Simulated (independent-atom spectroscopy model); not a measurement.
Model calculation of the angle-resolved photoelectron peak ratio of a uniform film on a substrate, with effective attenuation lengths from TPP-2M inelastic mean free paths (nominal band gaps) corrected for elastic scattering by the single-scattering albedo, Dirac-Hartree-Slater cross sections, magic-angle geometry in the dipole approximation. Angles are from the surface normal. Film V (6.1 g/cm³) on Al₂O₃ (3.95 g/cm³), photon energy 1486.7 eV, peaks V 2p3/2 (film) and O 1s (substrate).

Attenuation lengths: 1.48 nm for the film peak in the film, 1.46 nm for the substrate peak in the film and 2.06 nm in the substrate.

Q: The model is R = R∞·[1 − exp(−d/(L_f cos θ))]/exp(−d/(L_s cos θ)), with L_f and L_s the lengths of the film and substrate peaks in the film, and R∞ = 1.581 the ratio of the two bulk signals. How thick is the film?

```tsv
emission angle (°)	film/substrate ratio
0	0.396
10	0.403
20	0.425
30	0.466
40	0.536
45	0.589
50	0.659
55	0.755
```

A: d = 0.33 nm. At normal emission 1 − exp(−d/L_f) = 0.200 and exp(−d/L_s) = 0.797, which gives R ≈ 0.396.
